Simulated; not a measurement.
BeF2:
```xyz
9
Lattice="4.7544 0.0000 0.0000 -2.3772 4.1174 0.0000 0.0000 0.0000 5.2037" Properties=species:S:1:pos:R:3 pbc="T T T"
Be     2.2329     0.0000     1.7346
Be    -1.1164     1.9337     3.4691
Be     1.2607     2.1837     0.0000
F      1.3354     1.1043     1.1164
F      3.1303     0.6043     2.8509
F      2.6658     2.4088     4.5855
F      0.2887     1.7086     4.0873
F     -1.0418     3.0131     2.3528
F      0.7531     3.5131     0.6182
```

x, y and z are the axes in which the lattice vectors are written.

Question: Give the high-frequency dielectric tensor and the Born effective charge tensors of the independent atoms from DFPT, DFT-PBEsol with PAW potentials.

Answer: 
ε∞:
```
1.83  0.00  0.00
0.00  1.83  0.00
0.00  0.00  1.84
```
Z* of atom 1 (Be), rows: field, columns: displacement, in e:
```
 1.74   0.00   0.00
 0.00   1.94   0.08
 0.00  -0.07   1.88
```
Z* of atom 4 (F), rows: field, columns: displacement, in e:
```
-0.75   0.25  -0.16
 0.24  -1.09   0.38
-0.14   0.39  -0.94
```

Space group P3_121. The first step of the workflow began from a Materials Project structure, measured or hypothetical; the Crystallography Open Database files this formula in space group No. 152, but the cells were not matched. Its standing as an ambient phase is unchecked. The cell was relaxed with PBEsol under the symmetry of its start; whether a distortion lowers the energy is not shown.

Potentials: the later of the program's two PAW sets.
